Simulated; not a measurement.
YN:
```
YN
1.0
    0.00000     2.45318     2.45318
    2.45318     0.00000     2.45318
    2.45318     2.45318     0.00000
Y N
1 1
Cartesian
  0.00000   0.00000   0.00000
  2.45318   2.45318   2.45318
```

Relaxed with PBE. Special points in fractions of this cell's reciprocal vectors: Γ (0.000, 0.000, 0.000); X (0.500, 0.000, 0.500); U (0.625, 0.250, 0.625); K (0.375, 0.375, 0.750); L (0.500, 0.500, 0.500); W (0.500, 0.250, 0.750).

### Question
List the band energies nearest the valence-band maximum at these points for the unnamed program at the PBE with spin–orbit coupling level (PAW).

### Answer
In eV from the valence-band maximum; about four levels below and three above (degenerate sets whole), none deeper than 8.9 eV; points with the same levels are listed once.

```tsv
k	below	above
Γ	0.00 0.00 0.00 0.00	3.09 3.09 3.09 3.09
X	-0.46 -0.46 -0.37 -0.37	0.19 0.19 6.77 6.77
U	-1.62 -1.62 -1.31 -1.31	2.43 2.43 6.18 6.18
L	-2.24 -2.24 -2.24 -2.24	5.62 5.62 6.27 6.27
W	-1.63 -1.63 -1.50 -1.50	3.94 3.94 3.97 3.97
```

Space group Fm-3m (rock salt). Symmetry was held in the PBE relaxation. The run is not spin-polarised.

Potentials: the earlier of the program's two PAW sets.
